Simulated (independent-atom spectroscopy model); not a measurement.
Model calculation of the angle-resolved photoelectron peak ratio of a uniform film on a substrate, with effective attenuation lengths from TPP-2M inelastic mean free paths (nominal band gaps) corrected for elastic scattering by the single-scattering albedo, Dirac-Hartree-Slater cross sections, magic-angle geometry in the dipole approximation. Angles are from the surface normal. Film Cu (8.69 g/cm³) on GaN (6.15 g/cm³), photon energy 9251.7 eV, peaks Cu 1s (film) and Ga 2s (substrate).

Attenuation lengths: 0.457 nm for the film peak in the film, 7.68 nm for the substrate peak in the film and 9.61 nm in the substrate.

Problem. The model is R = R∞·[1 − exp(−d/(L_f cos θ))]/exp(−d/(L_s cos θ)), with L_f and L_s the lengths of the film and substrate peaks in the film, and R∞ = 0.9911 the ratio of the two bulk signals. How thick is the film?

```tsv
emission angle (°)	film/substrate ratio
0	17.4
10	18.2
20	20.9
30	27.1
40	41.7
45	57.0
50	85.5
55	146
```

Solution. d = 22 nm. At normal emission 1 − exp(−d/L_f) = 1.00 and exp(−d/L_s) = 0.0570, which gives R ≈ 17.4.
